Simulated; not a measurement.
HfGe$_{2}$N$_{4}$:
```yaml
crystal:
  lattice:
    - [3.16488, 0.00000, 0.00000]
    - [-1.58244, 2.74087, 0.00000]
    - [0.00000, 0.00000, 41.00000]
  atoms:
    - { symbol: N, position: [0.33333, 0.66667, 0.41154] }
    - { symbol: Ge, position: [0.66667, 0.33333, 0.42561] }
    - { symbol: N, position: [0.66667, 0.33333, 0.47141] }
    - { symbol: Hf, position: [0.00000, 0.00000, 0.50000] }
    - { symbol: N, position: [0.33333, 0.66667, 0.52859] }
    - { symbol: Ge, position: [0.33333, 0.66667, 0.57439] }
    - { symbol: N, position: [0.66667, 0.33333, 0.58846] }
```
The layer is periodic in x and y and isolated along z.

Relaxed with PBE. Special points in fractions of this cell's reciprocal vectors: Γ (0.000, 0.000, 0.000); M (0.500, 0.000, 0.000); K (0.333, 0.333, 0.000).

List the band energies nearest the valence-band maximum at these points for PBE with spin–orbit coupling in a plane-wave PAW code.

In eV from the valence-band maximum; about four levels below and three above (degenerate sets whole), none deeper than 8.9 eV; points with the same levels are listed once.

```json
[
 {"k": "Γ", "below": "-0.09 -0.09 0.00 0.00", "above": "1.14 1.14 1.79 1.79"},
 {"k": "M", "below": "-0.77 -0.77 -0.61 -0.61", "above": "1.34 1.34 3.08 3.08"},
 {"k": "K", "below": "-1.18 -1.18 -1.17 -1.17", "above": "4.03 4.03 4.32 4.32"}
]
```

Space group P-3m1 (MA2Z4 (octahedral core, outer Z over the far inner Z)-type). The layer was typed in or built on a layer type; whether it exists free-standing was not checked. The PBE relaxation kept the symmetry of its start; its stability against distortions is not shown here. The run is not spin-polarised.

Potentials: the later of the program's two PAW sets.
